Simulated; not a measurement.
CoO (nearly rock salt, R-3m) at seven volumes, plane-wave PAW r²SCAN, shape and atoms relaxed at each. One row is withheld.

| V (Å³/atom) | P (GPa) | gap on the k-mesh (eV) |
|---|---|---|
| 8.604 | 22.91 | 0.63 |
| 8.888 | 14.02 | 0.72 |
| 9.171 | 6.45 | 0.80 |
| 9.455 | 0.00 | 0.87 |
| 9.739 | ? | ? |
| 10.022 | -10.20 | 1.00 |
| 10.306 | -14.20 | 1.06 |

Task: Fit the shown pressures and predict the withheld one.

Result: P = (3/2)B₀(x^(7/2) − x^(5/2))[1 + (3/4)(B′ − 4)(x − 1)] with x = (V₀/V)^(2/3). Least squares on the six rows gives V₀ = 9.455 Å³/atom, B₀ = 198 GPa, B′ = 4.30. At V = 9.739, x = 0.9805 and P = -5.50 GPa. The run itself gave -5.51 GPa.

Task: Do the same for the gap.

Result: A parabola in y = ln(V/V₀) gives E_g = 0.87 + (2.4)y + (-2)y² eV; at y = 0.0296 that is 0.94 eV. The run gave 0.94 eV.

The cell lies within 0.08 Å of space group Fm-3m (rock salt), so the lower symmetry may be a remainder of the relaxation or due to the spin order. The cell was relaxed with r²SCAN under the symmetry of its start, as lowered by the spin order. Spin order of the final state: antiferromagnetic, chosen from 5 collinear starts compared on coarse meshes (ties went to the first, and starts can fall back to one state), not a proven ground state. Textbook magnetic order: antiferromagnetic. Other orbital occupations within this spin state were not tried. No Hubbard U is applied.

Potentials: the earlier of the program's two PAW sets. The files were generated under PBE; for other functionals the program regenerates the frozen cores, and for LDA and PBEsol the local potential too.
